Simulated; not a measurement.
Question: Each is relaxed and computed with DFT-PBE with PAW potentials. Which is the only metal?
A. GeSe, wurtzite
B. KTaO3, cubic perovskite
C. TaGe2, MoSi2 or CaC2 type
D. GeS, P4/nmm (Ge on 2c, S on 2a)

Answer: C, TaGe2, MoSi2 or CaC2 type. TaGe2: metal; KTaO3: gap 2.16 eV (indirect); GeS: gap 0.53 eV (indirect); GeSe: gap 0.91 eV (indirect). Constructed cells (a structure type filled with these elements, in neither database checked): TaGe2, MoSi2 or CaC2 type; GeS, P4/nmm (Ge on 2c, S on 2a); GeSe, wurtzite. Not the usual ambient phase: GeSe, wurtzite. Weakly bound layers, chains or molecules computed without a dispersion correction, so cells and soft constants are ill determined: GeS, P4/nmm (Ge on 2c, S on 2a). Unstable at this level: KTaO3, cubic perovskite. All cells were relaxed under the symmetry of their starts (and spin orders); stability against distortions was not tested throughout. Rows with no word on spin ran without spin polarisation. Spin–orbit coupling is left out wherever it is not named.

Potentials: the later of the program's two PAW sets.
